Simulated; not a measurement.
## From formation energies to a reaction energy: Ba6Br

Method: DFT PBE, scalar-relativistic, plane waves, PAW. Settings: cutoff 420 eV, Γ-centred meshes spaced at most about 0.3 Å⁻¹, and about 0.25 Å⁻¹ or finer for metals (2π included), Gaussian smearing. No spin polarisation.

The zero of energy is the elements' standard structures at the same level; no fitted shifts are applied. The references include crystalline Br.

All energies are static (0 K, no zero-point motion). A magnetic state wasn't ruled out in cells without spin, among them Ba6Br F-43m. The reference form of Br is held partly by dispersion forces, which this level lacks.

A trial structure of Ba6Br (reached from: random cell; relaxed: space group F-43m (No. 216), a = 13.029 Å) has a formation energy of -0.118 eV/atom. At its composition the lowest mixture among the elements and 2 reference phases computed alike (others may be missing) consists of these:

| phase | source | ΔE_f (eV/atom) |
| --- | --- | --- |
| Ba (solid) | element | -0.001 |
| BaBr2 (Pnma) | COD | -2.246 |

The lowest database cell of Ba (-0.001) lies slightly below the reference, hence the non-zero entry.

Q: Write the balanced decomposition and find its energy per atom, per formula unit and per mole of formula units.

A: Balancing Ba and Br gives 2 Ba6Br → 11 Ba + BaBr2. The left side holds 14 atoms, and the products take 11/14 (Ba) and 3/14 (BaBr2) of them. The mixture therefore lies at 11/14 × (-0.001) + 3/14 × (-2.246) = -0.482 eV/atom. The reaction energy is -0.482 − (-0.118) = -0.364 eV/atom. Times 7 atoms that is -2.548 eV per Ba6Br, and times 96.485 it is -246 kJ per mole of Ba6Br. Decomposition is downhill, so the trial structure is unstable against this mixture.
